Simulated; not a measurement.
LaAsO4:
```xyz
24
Lattice="6.7768 0.0000 0.0000 0.0000 7.2338 0.0000 -5.0028 0.0000 6.8067" Properties=species:S:1:pos:R:3 pbc="T T T"
La    -0.1729     4.7344     1.9219
La     1.9469     2.4994     4.8848
La     4.4483     1.1175     1.4814
La    -2.6744     6.1163     5.3253
As     3.1584     4.7978     2.0709
As    -1.3845     2.4360     4.7358
As     1.1169     1.1809     1.3324
As     0.6570     6.0529     5.4743
O      2.0476     4.4024     3.2849
O     -0.2737     2.8314     3.5218
O      2.2277     0.7855     0.1184
O     -0.4538     6.4483     6.6883
O      4.1040     6.0787     2.6534
O     -2.3301     1.1551     4.1533
O      0.1713     2.4618     0.7500
O      1.6026     4.7720     6.0567
O     -0.3974     5.6843     4.2171
O      2.1713     1.5495     2.5896
O     -0.3301     2.0674     5.9929
O      2.1041     5.1664     0.8138
O      1.7967     0.0140     5.1250
O     -0.0228     7.2198     1.6817
O     -2.5242     3.6308     5.0851
O      4.2981     3.6029     1.7216
```

Relaxed with r²SCAN. Special points in fractions of this cell's reciprocal vectors: Γ (0.000, 0.000, 0.000); Z (0.000, 0.500, 0.000); D (0.000, 0.500, 0.500); B (0.000, 0.000, 0.500); A (-0.500, 0.000, 0.500); E (-0.500, 0.500, 0.500); C2 (-0.500, 0.500, 0.000); Y2 (-0.500, 0.000, 0.000).

Question: List the band energies nearest the valence-band maximum at these points for plane-wave PAW r²SCAN.

Answer: In eV from the valence-band maximum; about four levels below and three above (degenerate sets whole), none deeper than 8.9 eV; points with the same levels are listed once.

```csv
k,below,above
Γ,-0.37 -0.32 -0.18 -0.12,5.14 5.55 5.60
Z,-0.31 -0.31 -0.14 -0.14,5.57 5.57 5.61 5.61
D,-0.36 -0.36 -0.14 -0.14,5.57 5.57 5.63 5.63
B,-0.41 -0.41 -0.15 -0.15,5.52 5.52 5.65 5.65
A,-0.24 -0.24 -0.14 -0.14,5.51 5.51 5.58 5.58
E,-0.26 -0.26 -0.16 -0.16,5.54 5.54 5.61 5.61
C2,-0.28 -0.28 -0.20 -0.20,5.57 5.57 5.62 5.62
Y2,-0.38 -0.34 -0.33 0.00,5.45 5.57 5.59
```

Space group P2_1/c. The first step of the workflow began from a Materials Project structure, measured or hypothetical; the Crystallography Open Database copy checked does not list it. Its standing as an ambient phase is unchecked. Symmetry was held in the r²SCAN relaxation; its stability against distortions is not shown here. Scalar-relativistic: spin–orbit coupling is off unless named, which matters more the heavier the elements.

Potentials: the later of the program's two PAW sets.
